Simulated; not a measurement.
**Sc3In (P6_3/mmc) at 3 levels of theory**

One geometry, relaxed with PBE; plane waves with PAW potentials, scalar-relativistic. Collinear spin in the rows PBE, LDA; the others have none, so their zero moments are imposed. Gaps are the least over mesh and band path; pressure is positive in compression.

```
Sc In
1.0
     6.42172    0.00000    0.00000
    -3.21086    5.56138    0.00000
     0.00000    0.00000    5.21909
Sc In
6 2
Cartesian
  4.7989 0.9369 1.3048
  1.5881 4.6245 3.9143
  3.2109 3.6875 1.3048
  -1.5881 4.6245 3.9143
  1.6228 0.9369 1.3048
  0.0000 1.8738 3.9143
  0.0000 3.7076 1.3048
  3.2109 1.8538 3.9143
```

| level | cutoff (eV) | k mesh | gap (eV) | pressure (GPa) | largest moment (μB) |
| --- | --- | --- | --- | --- | --- |
| PBE | 420 | 6×6×8 | 0 | 0.0 | 0.35 |

**Question.** What comes out on the same cell with r2SCAN, LDA?

**Answer.**
```json
{"level": "r2SCAN", "cutoff (eV)": "500", "k mesh": "6×6×8", "gap (eV)": "0", "pressure (GPa)": "-0.2", "largest moment (μB)": "0.00"}
{"level": "LDA", "cutoff (eV)": "420", "k mesh": "6×6×8", "gap (eV)": "0", "pressure (GPa)": "-5.4", "largest moment (μB)": "0.21"}
```


It was relaxed from a cell as deposited in COD.

Timing: 4 of the runs behind this (inputs of 8 atoms) needed 3.3 to 3.8 min of wall time each, on one thread of Arm Neoverse V2. Of these: PBE cell relaxation, 3.4 min; LDA single point, 3.8 min; r2SCAN single point, 3.8 min. The times give a sense of scale, and aren't a controlled comparison. The hosts were shared with other jobs. The program was a development build.
